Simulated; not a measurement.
A starting guess for Sb:

```
CELL_PARAMETERS angstrom
      2.17271     1.25441     3.74778
     -2.17271     1.25441     3.74778
      0.00000    -2.50883     3.74778
ATOMIC_POSITIONS crystal
  Sb 0.23300 0.23300 0.23300
  Sb 0.76700 0.76700 0.76700
```

What pressure and largest force component does PBE (plane waves, PAW) find here?

1.9 GPa and 0.16 eV/Å.

Cell and atoms are relaxed under the start's symmetry. What changes?

The volume grows by 3.8 % and the energy changes by -7 meV/atom; space group R-3m. Structure at the end of this first relaxation, on a coarse k-mesh:
```
CELL_PARAMETERS angstrom
      2.19184     1.26546     3.82440
     -2.19184     1.26546     3.82440
      0.00000    -2.53091     3.82440
ATOMIC_POSITIONS crystal
  Sb 0.23263 0.23263 0.23263
  Sb 0.76737 0.76737 0.76737
```

The PBE relaxation kept the symmetry of its start. Spin–orbit coupling is left out wherever it is not named.

Potentials: the earlier of the program's two PAW sets.
